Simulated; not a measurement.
A relaxation computed with an electronic-structure code, from input to last step.

```yaml
crystal:
  lattice:
    - [1.8308262364, 1.0570280204, 8.4868083023]
    - [-1.8308262364, 1.0570280204, 8.4868083023]
    - [0.0, -2.1140560408, 8.4868083023]
  atoms:
    - { symbol: Cu, position: [0.0, 0.0, 0.0] }
    - { symbol: Cu, position: [0.2095, 0.2095, 0.2095] }
    - { symbol: Cu, position: [0.7905, 0.7905, 0.7905] }
    - { symbol: Te, position: [0.4, 0.4, 0.4] }
    - { symbol: Te, position: [0.6, 0.6, 0.6] }
basis:
  ecutwfc: 420
kpoints:
  mp_grid: { grid: [6, 6, 6] }
hamiltonian:
  xc: pbe
scf:
  occupations: { method: gaussian, width: 0.1 }
  lower_state_search: "off"
output:
  forces: true
  stress: true
  eigenvalues: true
relax:
  adjacent_minimum: "off"
  f_tol: 0.04
  max_steps: 70
  cell: { stress_tol: 0.4 }
```

```bash
dft run input.yaml --threads 1 --pin off --max-ram 2560MiB --backend cpu --events-out ev --progress --plain --runs-dir out
```

All numbers below come from DFT PBE, scalar-relativistic, plane waves, PAW.

Of 6 frames 6 are shown, positions in Å and forces in eV/Å; the SCF threshold varies from step to step. Steps run on the plane waves of an earlier cell, with a Pulay correction in the pressure. The basis is chosen afresh for the last frame, the zero of the energies, and at times for earlier ones too; energy and pressure step there, also at an unchanged geometry.

```xyz
5
Lattice="1.8308 1.0570 8.4868 -1.8308 1.0570 8.4868 0.0000 -2.1141 8.4868" Properties=species:S:1:pos:R:3:forces:R:3 pbc="T T T" step=1 free_energy_over_end_meV_per_atom=166.54 pressure_GPa=4.03
Cu    0.0000    0.0000    0.0000    0.0000    0.0000    0.0000
Cu    0.0000    0.0000    5.3340    0.0000    0.0000   -1.0782
Cu    0.0000    0.0000   20.1265    0.0000    0.0000    1.0782
Te    0.0000    0.0000   10.1842    0.0000    0.0000   -0.0338
Te    0.0000    0.0000   15.2763    0.0000    0.0000    0.0338
5
Lattice="1.8813 1.0862 8.1863 -1.8813 1.0862 8.1863 0.0000 -2.1723 8.1863" Properties=species:S:1:pos:R:3:forces:R:3 pbc="T T T" step=2 free_energy_over_end_meV_per_atom=70.32 pressure_GPa=-0.69
Cu    0.0000    0.0000    0.0000    0.0000    0.0000    0.0000
Cu    0.0000    0.0000    4.9572    0.0000    0.0000   -0.5456
Cu    0.0000    0.0000   19.6017    0.0000    0.0000    0.5456
Te    0.0000    0.0000    9.9248    0.0000    0.0000    0.0189
Te    0.0000    0.0000   14.6341    0.0000    0.0000   -0.0189
5
Lattice="1.8934 1.0932 7.7722 -1.8934 1.0932 7.7722 0.0000 -2.1863 7.7722" Properties=species:S:1:pos:R:3:forces:R:3 pbc="T T T" step=3 free_energy_over_end_meV_per_atom=23.29 pressure_GPa=0.63
Cu    0.0000    0.0000    0.0000    0.0000    0.0000    0.0000
Cu    0.0000    0.0000    4.5653    0.0000    0.0000   -0.1296
Cu    0.0000    0.0000   18.7513    0.0000    0.0000    0.1296
Te    0.0000    0.0000    9.4761    0.0000    0.0000    0.0901
Te    0.0000    0.0000   13.8405    0.0000    0.0000   -0.0901
5
Lattice="1.9387 1.1193 7.3609 -1.9387 1.1193 7.3609 0.0000 -2.2387 7.3609" Properties=species:S:1:pos:R:3:forces:R:3 pbc="T T T" step=4 free_energy_over_end_meV_per_atom=2.60 pressure_GPa=0.75
Cu    0.0000    0.0000    0.0000    0.0000    0.0000    0.0000
Cu    0.0000    0.0000    4.2764    0.0000    0.0000    0.0590
Cu    0.0000    0.0000   17.8063    0.0000    0.0000   -0.0590
Te    0.0000    0.0000    9.0032    0.0000    0.0000    0.1086
Te    0.0000    0.0000   13.0796    0.0000    0.0000   -0.1086
5
Lattice="1.9706 1.1377 7.1861 -1.9706 1.1377 7.1861 0.0000 -2.2755 7.1861" Properties=species:S:1:pos:R:3:forces:R:3 pbc="T T T" step=5 free_energy_over_end_meV_per_atom=0.31 pressure_GPa=-0.05
Cu    0.0000    0.0000    0.0000    0.0000    0.0000    0.0000
Cu    0.0000    0.0000    4.1772    0.0000    0.0000    0.0136
Cu    0.0000    0.0000   17.3811    0.0000    0.0000   -0.0136
Te    0.0000    0.0000    8.8094    0.0000    0.0000   -0.0111
Te    0.0000    0.0000   12.7489    0.0000    0.0000    0.0111
5
Lattice="1.9706 1.1377 7.1861 -1.9706 1.1377 7.1861 0.0000 -2.2755 7.1861" Properties=species:S:1:pos:R:3:forces:R:3 pbc="T T T" step=6 free_energy_over_end_meV_per_atom=0.00 pressure_GPa=0.01
Cu    0.0000    0.0000    0.0000    0.0000    0.0000    0.0000
Cu    0.0000    0.0000    4.1772    0.0000    0.0000    0.0137
Cu    0.0000    0.0000   17.3811    0.0000    0.0000   -0.0137
Te    0.0000    0.0000    8.8094    0.0000    0.0000   -0.0111
Te    0.0000    0.0000   12.7489    0.0000    0.0000    0.0111
```

The start puts this composition into another compound's structure type, which needn't suit it. At the end the space group is R-3m (tolerance 0.05 Å).

It took 2.6 min on 1 thread of Intel(R) Xeon(R) Processor @ 2.50GHz (Skylake/Cascade Lake), on a shared host, peak memory 0.48 GiB.

The k mesh is coarse.